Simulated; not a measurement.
Si2Ni in space group P6/mmm (No. 191; Ni on 1a, Si on 2d) at seven volumes, the unnamed program at the PBE level (PAW), shape and atoms relaxed at each. One row is withheld.

```
V (Å³/atom)  P (GPa)
-----------  -------
11.928         15.60
12.322          9.53
12.715             ?
13.108          0.00
13.501         -3.71
13.895         -6.85
14.288         -9.48
```

Problem. Fit the shown pressures and predict the withheld one.

Solution. P = (3/2)B₀(x^(7/2) − x^(5/2))[1 + (3/4)(B′ − 4)(x − 1)] with x = (V₀/V)^(2/3). Least squares on the six rows gives V₀ = 13.108 Å³/atom, B₀ = 134 GPa, B′ = 4.51. At V = 12.715, x = 1.0205 and P = 4.37 GPa. The run itself gave 4.38 GPa.

A made-up cell: these elements were put on the sites of a structure type; neither database checked (COD, Materials Project) lists it. It is not the phase usual at ambient conditions (space group No. 225). Symmetry was held in the PBE relaxation; its stability against distortions is not shown here. The workflow began spin-polarised and lost its moments.

Potentials: the later of the program's two PAW sets.
